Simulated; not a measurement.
Starting cell, SiSe2 (SiS2 type, space group Ibam):

```yaml
crystal:
  lattice:
    - [-3.15068, 4.65079, 2.92779]
    - [3.15068, -4.65079, 2.92779]
    - [3.15068, 4.65079, -2.92779]
  atoms:
    - { symbol: Se, position: [0.87171, 0.79484, 0.66655] }
    - { symbol: Se, position: [0.37171, 0.70516, 0.07686] }
    - { symbol: Se, position: [0.62829, 0.29484, 0.92314] }
    - { symbol: Se, position: [0.12829, 0.20516, 0.33345] }
    - { symbol: Si, position: [0.75000, 0.75000, 0.00000] }
    - { symbol: Si, position: [0.25000, 0.25000, 0.00000] }
```

In this cell atom 6 (Si, nearest neighbour Se at 2.289 Å; its periodic images, 5.86 Å or more away, move with it) is moved by s along Cartesian [110], unit vector (0.707, 0.707, 0.000); all other atoms and the cell stay fixed.

Method: PBEsol (plane waves to 420 eV, PAW, scalar-relativistic). k mesh 6×6×6 (Γ-centred), Fermi-Dirac smearing 0.05 eV. Energies are smeared free energies. Compression counts positive. F∥ is the force on the atom along that direction. F⊥ is the part of the force across the line. SiSe2 was relaxed with its symmetry unable to fall. ΔE is measured from the undisplaced structure.

| s (Å) | ΔE (meV/cell) | P (GPa) | |F⊥| (eV/Å) | F∥ (eV/Å) |
|---|---|---|---|---|
| -0.460 | 1448 | 2.29 | 4.688 | 6.581 |
| -0.368 | 911 | 1.44 | 2.915 | 5.112 |
| -0.276 | 505 | 0.80 | 1.603 | 3.730 |
| -0.184 | 222 | 0.35 | 0.703 | 2.432 |
| -0.092 | 55 | 0.09 | 0.178 | 1.199 |
| 0.000 | 0 | 0.01 | 0.000 | 0.000 |
| 0.092 | 55 | 0.09 | 0.178 | -1.199 |
| 0.184 | 222 | 0.35 | 0.703 | -2.432 |
| 0.276 | 505 | 0.80 | 1.603 | -3.730 |
| 0.368 | 911 | 1.44 | 2.915 | -5.112 |
| 0.460 | 1448 | 2.29 | 4.688 | -6.581 |

Derived quantities:

```
Quantity                                                                                                                                                Value
--------------------------------------------------------  ---------------------------------------------------------------------------------------------------
Energy at s = 0.460 Å                                                                                                                           1448 meV/cell
Force along the line at s = -0.460 Å                                                                                                                6.58 eV/Å
Symmetry of the curve                                                                                                           even: the same for both signs
Shape of the curve                                                                             a single well with its minimum at or next to zero displacement
Force constant k = d²E/ds² at s = 0 (finite differences)                                                                                           13.0 eV/Å²
Harmonic estimate at the end of the scan                  ½ks² = 1372 meV/cell against the computed 1448 meV/cell, so the well is stiffer than harmonic there
```

(A displaced cell: forces are minus the slopes of the energy, force constants its curvatures, and phonons follow from these.)
